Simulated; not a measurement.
LiF, in the lowest among the structures calculated here: Fm-3m (No. 225), cF8, rock salt type; a = 4.007 Å, b = 4.007 Å, c = 4.007 Å, α = 90.00°, β = 90.00°, γ = 90.00°; F 4a (0.000, 0.000, 0.000); Li 4b (0.500, 0.500, 0.500). Calculation: PBEsol (plane waves to 420 eV, PAW, scalar-relativistic). Element references, the lowest calculated here: Li (Fm-3m, not the ambient form), F (R-3m, a generated molecular cell); gases are represented by their molecular solids.

Estimate the formation energy of this Fm-3m form of LiF from the elements that PBEsol returns for this input.

-2.95 eV/atom.

Static energies, no anion corrections, no zero-point energy. Values are rounded to 0.01 eV/atom. The compounds carry no spin polarisation.
